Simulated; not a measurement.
**Convex hull of Sr–Cl**

Level of theory: DFT PBE, scalar-relativistic, plane waves, PAW. Settings: cutoff 420 eV, Γ-centred meshes spaced at most about 0.3 Å⁻¹, and about 0.25 Å⁻¹ or finer for metals (2π included), Gaussian smearing. No spin polarisation.

The zero of energy is the elements' standard structures at the same level (Cl₂ as a molecule); no fitted shifts are applied.

Temperature and zero-point effects are left out. No dispersion correction is applied, so the spacing and binding between layers, chains or molecules are poorly described (Sr3Cl2 R-3m, Sr2Cl3 R-3m). Kohn–Sham gaps at this level usually fall short of measured ones. In Sr2Cl I4/mmm, Sr2Cl3 R-3m an odd number of electrons in the primitive cell allows no gap without spin; a larger cell or a magnetic state could open one. A magnetic state wasn't ruled out in cells without spin, among them Sr3Cl R-3c, Sr2Cl I4/mmm, Sr3Cl2 R-3m, Sr3Cl4 Pm-3m, Sr2Cl3 R-3m and others.

Database cells and invented structures were relaxed alike (other known phases may be missing); the table has the lowest at each composition (cells that fell apart into unbonded atoms are left out).

```tsv
phase	lowest structure	reached from	V (Å³/atom)	ΔE_f (eV/atom)	above hull (eV/atom)	gap on mesh (eV)
Sr3Cl	R-3c (No. 167)	anti-AlF3 type (R-3c)	44.9	-0.797	0.156	0.00
Sr2Cl	I4/mmm (No. 139)	anti-CaC2 type (I4/mmm)	38.0	-0.973	0.298	0.00
Sr3Cl2	R-3m (No. 166)	anti-tetradymite type (R-3m)	47.6	-1.371	0.153	0.00
Sr3Cl4	Pm-3m (No. 221)	random cell	30.4	-1.926	0.252	0.00
Sr2Cl3	R-3m (No. 166)	tetradymite type (R-3m)	34.3	-2.073	0.213	0.00
SrCl2	Fm-3m (No. 225)	a cell as deposited in COD	29.1	-2.541	0.000	5.24
SrCl3	Pm-3n (No. 223)	AlF3 type (R-3c), changed on relaxing	23.7	-1.734	0.172	0.00
```

On the hull of the phases computed: SrCl2.

Sr3Cl2 in this cell would release 153 meV/atom by parting into 40.0 % Sr + 60.0 % SrCl2 (shares of atoms). Sr3Cl in this cell would release 156 meV/atom by parting into 62.5 % Sr + 37.5 % SrCl2 (shares of atoms). SrCl3 in this cell would release 172 meV/atom by parting into 25.0 % Cl₂ gas + 75.0 % SrCl2 (shares of atoms). Some types were kept out of the candidates beforehand, so the set may lack a known form.
